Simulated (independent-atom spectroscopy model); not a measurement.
**K₂MnAgF₆: neutron scattering length density**

Material: K₂MnAgF₆, density 3.624 g/cm³ (from a DFT-relaxed cell). Calculated from tabulated bound coherent scattering lengths (real part) and cross sections, with absorption scaled as 1/v; nuclear scattering only.

Wavelength 10 Å.

| Item | Value |
| --- | --- |
| Scattering length density | 2.67 × 10⁻⁶ Å⁻² |
| Critical q | 0.0116 Å⁻¹ |
| Absorption coefficient | 2.76 cm⁻¹ |
| Incoherent coefficient | 0.00937 cm⁻¹ |
| N × coherent cross section (no crystal structure) | 0.207 cm⁻¹ |
| 1/e length, absorption and incoherent | 3.61 mm |
| X-ray scattering length density at Cu Kα (rₑNΣf₁, Henke) | 28.6 × 10⁻⁶ Å⁻² |
